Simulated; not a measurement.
Ti3AlN:
```xyz
5
Lattice="4.0858 0.0000 0.0000 0.0000 4.0858 0.0000 0.0000 0.0000 4.0858" Properties=species:S:1:pos:R:3 pbc="T T T"
Ti     2.0429     0.0000     2.0429
Ti     0.0000     2.0429     2.0429
Ti     2.0429     2.0429     0.0000
Al     0.0000     0.0000     0.0000
N      2.0429     2.0429     2.0429
```

This is the PBEsol-relaxed structure.

**Question.** All from the unnamed program at the PBEsol level (PAW), unless another level is named. Give the electronic character.

**Answer.** metallic (no gap).

**Question.** Predict the formation energy from the elements (no fitted shifts).

**Answer.** -1.03 eV/atom.

**Question.** Predict the density of states at the Fermi level.

**Answer.** 0.65 states/eV per atom (mean over ±0.08 eV).

Space group Pm-3m (anti-perovskite). The workflow started from a Materials Project entry (that database holds measured and hypothetical structures alike); the Crystallography Open Database copy checked does not list it. Whether it is the stable phase at ambient conditions was not checked. Symmetry was held in the PBEsol relaxation; of distortions, only those at the zone centre were tested. No spin polarisation was allowed. The references are the lowest solids computed at this level, not always the standard phases (solids in place of the gases).

Potentials: the later of the program's two PAW sets.
